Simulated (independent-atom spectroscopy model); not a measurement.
## RbScS₂: X-ray fluorescence

Material: RbScS₂, density 3.368 g/cm³ (from a cell in the Crystallography Open Database). Simulated primary fluorescence of a thick homogeneous sample (Sherman equation, xraylib cascade cross sections); no secondary enhancement or detector response. Only a fixed set of main lines is modelled (Kα, Kβ; from Sc Lℓ, Lη, Lα, Lβ1-4,6,15, Lγ1-3; from Gd Mα and Mβ, which are rough), and Siegbahn partners within 80 eV are merged at their weighted mean. Lines under 1 keV or 0.3 % are left out.

Conditions: 20.216 keV photons, incidence 45°, take-off 45° from the surface.

| energy (keV) | assignment | relative intensity | depth (μm) |
| --- | --- | --- | --- |
| 4.089 | Sc Kα1,2 | 0.43 | 3.9 |
| 13.375 | Rb Kα1,2 | 100.0 | 35 |
| 14.958 | Rb Kβ1,3 | 17.9 | 40 |
| 15.185 | Rb Kβ2 | 2.1 | 41 |

The depth is the 1/e sampling depth of each line in this geometry.

No peak is listed for S: its lines are not excited, lie outside the range or fall under the cut.
